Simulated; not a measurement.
Consider the following.

CaO:
```cif
data_Ca4O4
_chemical_formula_sum 'Ca4 O4'
_space_group_name_H-M_alt 'Fm-3m'
_space_group_IT_number 225
_space_group_name_Hall '-F 4 2 3'
_cell_length_a 4.76714
_cell_length_b 4.76714
_cell_length_c 4.76714
_cell_angle_alpha 90.000
_cell_angle_beta 90.000
_cell_angle_gamma 90.000
loop_
_atom_site_label
_atom_site_type_symbol
_atom_site_symmetry_multiplicity
_atom_site_Wyckoff_symbol
_atom_site_fract_x
_atom_site_fract_y
_atom_site_fract_z
_atom_site_occupancy
Ca1 Ca 4 a 0.00000 0.00000 0.00000 1
O1 O 4 b 0.50000 0.50000 0.50000 1
```
(The calculation used a cell of 2 atoms; values per cell refer to that cell.)

This is the PBEsol-relaxed structure.

Question: All from DFT-PBEsol with PAW potentials, unless another level is named. Give the electronic dielectric constant ε∞ (DFPT).

Answer: 3.86.

Question: Predict the Born charges (a third of the trace).

Answer: Ca +2.36, O -2.36 e.

The cell was relaxed with PBEsol under the symmetry of its start.

Potentials: the later of the program's two PAW sets.
